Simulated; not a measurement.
HgS:
```yaml
crystal:
  lattice:
    - [4.20079, 0.00000, 0.00000]
    - [-2.10039, 3.63799, 0.00000]
    - [0.00000, 0.00000, 9.57356]
  atoms:
    - { symbol: Hg, position: [0.73281, 0.00000, 0.66667] }
    - { symbol: Hg, position: [0.00000, 0.73281, 0.33333] }
    - { symbol: Hg, position: [0.26719, 0.26719, 0.00000] }
    - { symbol: S, position: [0.48366, 0.00000, 0.16667] }
    - { symbol: S, position: [0.00000, 0.48366, 0.83333] }
    - { symbol: S, position: [0.51634, 0.51634, 0.50000] }
```

x, y and z are the axes in which the lattice vectors are written.

### Question
Give the proper piezoelectric stress tensor with relaxed ions from DFT-r²SCAN+D4 with PAW potentials.

### Answer
In C/m², rows x, y, z, Voigt columns; mesh uncertainty up to 0.00.
```
-0.27   0.27   0.00  -0.14   0.00   0.00
 0.00   0.00   0.00   0.00   0.14   0.27
 0.00   0.00   0.00   0.00   0.00   0.00
```

The elastic tensor of the same run (GPa):

```
      1     2     3     4     5     6
-  ----  ----  ----  ----  ----  ----
1  35.7   9.0  14.6  -8.3   0.0   0.0
2   9.0  35.7  14.6   8.3   0.0   0.0
3  14.6  14.6  47.7   0.0   0.0   0.0
4  -8.3   8.3   0.0  17.7   0.0   0.0
5   0.0   0.0   0.0   0.0  17.7  -8.3
6   0.0   0.0   0.0   0.0  -8.3  13.3
```

### Question
Convert to strain constants d = e·S.

### Answer
In pC/N:
```
-18.2   18.2    0.0  -25.2    0.0    0.0
  0.0    0.0    0.0    0.0   25.2   36.4
  0.0    0.0    0.0    0.0    0.0    0.0
```

Space group P3_221. The cell was relaxed with r²SCAN+D4 under the symmetry of its start; of distortions, only those at the zone centre were tested. Spin–orbit coupling is left out wherever it is not named.

Potentials: the later of the program's two PAW sets.
